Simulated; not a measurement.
TiAs:
Space group Pm-3m (No. 221); a = b = c = 3.152 Å, α = β = γ = 90.00°

| atom | site | symmetry | x | y | z |
|---|---|---|---|---|---|
| Ti | 1a | m-3m | 0.0000 | 0.0000 | 0.0000 |
| As | 1b | m-3m | 0.5000 | 0.5000 | 0.5000 |

This is the PBEsol-relaxed structure.

### Question
All from DFT-PBEsol with PAW potentials, unless another level is named. Give the electronic character.

### Answer
metallic (no gap).

### Question
And the formation energy from the elements (no fitted shifts)?

### Answer
-0.65 eV/atom.

### Question
What about the density of states at the Fermi level?

### Answer
1.3 states/eV per atom (mean over ±0.08 eV).

### Question
Give the gap with spin–orbit coupling.

### Answer
none (metallic).

The cell is a constructed one: a structure type filled with these elements; neither database checked (COD, Materials Project) lists it. COD files the formula under space group No. 194, so this cell is another polymorph or a model. Whether it is the stable phase at ambient conditions was not checked. The cell was relaxed with PBEsol under the symmetry of its start. At this level the phase is mechanically unstable. The run is not spin-polarised. The references are the lowest solids computed at this level, not always the standard phases. Spin–orbit coupling is left out wherever it is not named.

Potentials: the earlier of the program's two PAW sets. The files were generated under PBE; for other functionals the program regenerates the frozen cores, and for LDA and PBEsol the local potential too.
